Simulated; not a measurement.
InCl:
```yaml
crystal:
  lattice:
    - [2.22045, -6.29955, 0.00000]
    - [2.22045, 6.29955, 0.00000]
    - [0.00000, 0.00000, 4.48144]
  atoms:
    - { symbol: In, position: [0.38436, 0.61564, 0.75000] }
    - { symbol: In, position: [0.61564, 0.38436, 0.25000] }
    - { symbol: Cl, position: [0.84344, 0.15656, 0.25000] }
    - { symbol: Cl, position: [0.15656, 0.84344, 0.75000] }
```

Relaxed with PBE. Special points in fractions of this cell's reciprocal vectors: Γ (0.000, 0.000, 0.000); Y (-0.500, 0.500, 0.000); C0 (-0.281, 0.719, 0.000); Σ0 (0.281, 0.281, 0.000); Z (0.000, 0.000, 0.500); A0 (0.281, 0.281, 0.500); E0 (-0.281, 0.719, 0.500); T (-0.500, 0.500, 0.500); S (0.000, 0.500, 0.000); R (0.000, 0.500, 0.500).

Q: List the band energies nearest the valence-band maximum at these points for plane-wave PAW PBE.

A: In eV from the valence-band maximum; about four levels below and three above (degenerate sets whole), none deeper than 8.9 eV; points with the same levels are listed once.

| k | below | above |
|---|---|---|
| Γ | -3.15 -2.67 -2.58 -0.97 | 3.50 4.50 4.61 |
| Y | -2.69 -2.57 -1.72 -1.39 | 2.31 4.10 4.99 |
| C0 | -2.65 -2.61 -1.33 -0.05 | 1.96 2.67 3.26 |
| Z | -2.65 -2.65 -0.89 -0.89 | 2.40 2.40 3.96 3.96 |
| A0 | -3.00 -3.00 -1.68 -1.68 | 2.74 2.74 4.28 4.28 |
| T | -2.60 -2.60 -0.75 -0.75 | 1.84 1.84 4.21 4.21 |
| S | -2.70 -2.64 -1.26 -0.06 | 1.91 2.61 3.31 |
| R | -3.21 -3.21 -1.78 -1.78 | 3.07 3.07 3.98 3.98 |

Space group Cmcm. The workflow started from a Materials Project entry (that database holds measured and hypothetical structures alike); the Crystallography Open Database copy checked does not list it. COD files the formula under space group No. 198, so this cell is another polymorph or a model. Its standing as an ambient phase is unchecked. Symmetry was held in the PBE relaxation; whether a distortion lowers the energy is not shown. A crystal of weakly bound chains computed without a dispersion correction: the cell and the soft elastic constants depend strongly on that. Scalar-relativistic: spin–orbit coupling is off unless named, which matters more the heavier the elements.

Potentials: the later of the program's two PAW sets.
